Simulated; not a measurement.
HfO$_{2}$ in space group P4_2/nmc (No. 137; Hf on 2a, O on 4d) at seven volumes, r²SCAN (plane waves, PAW), shape and atoms relaxed at each. One row is withheld.

```json
[
 {"V (Å³/atom)": "10.095", "P (GPa)": "?", "gap on the k-mesh (eV)": "?"},
 {"V (Å³/atom)": "10.428", "P (GPa)": "14.29", "gap on the k-mesh (eV)": "5.15"},
 {"V (Å³/atom)": "10.760", "P (GPa)": "6.45", "gap on the k-mesh (eV)": "5.22"},
 {"V (Å³/atom)": "11.093", "P (GPa)": "0.00", "gap on the k-mesh (eV)": "5.27"},
 {"V (Å³/atom)": "11.426", "P (GPa)": "-5.24", "gap on the k-mesh (eV)": "5.27"},
 {"V (Å³/atom)": "11.759", "P (GPa)": "-9.43", "gap on the k-mesh (eV)": "5.28"},
 {"V (Å³/atom)": "12.092", "P (GPa)": "-12.69", "gap on the k-mesh (eV)": "5.28"}
]
```

**Question.** Fit the shown pressures and predict the withheld one.

**Answer.** P = (3/2)B₀(x^(7/2) − x^(5/2))[1 + (3/4)(B′ − 4)(x − 1)] with x = (V₀/V)^(2/3). Least squares on the six rows gives V₀ = 11.092 Å³/atom, B₀ = 192 GPa, B′ = 6.11. At V = 10.095, x = 1.0648 and P = 24.07 GPa. The run itself gave 23.76 GPa.

**Question.** Do the same for the gap.

**Answer.** A parabola in y = ln(V/V₀) gives E_g = 5.26 + (1.1)y + (-10)y² eV; at y = -0.0942 that is 5.07 eV. The run gave 5.09 eV.

This is a known high-temperature phase of the composition, computed here at zero temperature. The cell was relaxed with r²SCAN under the symmetry of its start; whether a distortion lowers the energy is not shown. The run is not spin-polarised. Spin–orbit coupling is left out wherever it is not named.

Potentials: the later of the program's two PAW sets.
